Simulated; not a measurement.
ZnO in space group P6_3mc (No. 186; Zn on 2a, Zn on 2b, O on 2a, O on 2b) at seven volumes, the unnamed program at the LDA level (PAW), shape and atoms relaxed at each. One row is withheld.

```
V (Å³/atom)  P (GPa)  gap on the k-mesh (eV)
-----------  -------  ----------------------
10.303         18.80                    0.89
10.642             ?                       ?
10.982          5.28                    0.79
11.322          0.02                    0.75
11.661         -4.44                    0.70
12.001         -8.23                    0.66
12.341        -11.45                    0.61
```

### Question
Fit the shown pressures and predict the withheld one.

### Answer
Third-order Birch–Murnaghan: P = (3/2)B₀(x^(7/2) − x^(5/2))[1 + (3/4)(B′ − 4)(x − 1)] with x = (V₀/V)^(2/3). Least squares on the six rows gives V₀ = 11.323 Å³/atom, B₀ = 161.2 GPa, B′ = 4.47. At V = 10.642, x = 1.0422 and P = 11.49 GPa. The run itself gave 11.48 GPa.

### Question
Do the same for the gap.

### Answer
A parabola in y = ln(V/V₀) gives E_g = 0.75 + (-1.5)y + (0)y² eV; at y = -0.0620 that is 0.84 eV. The run gave 0.84 eV.

A made-up cell: these elements were put on the sites of a structure type. Its sites differ from those of the usual phase in this space group: another stacking or structure type. The LDA relaxation kept the symmetry of its start; whether a distortion lowers the energy is not shown.

Potentials: the later of the program's two PAW sets.
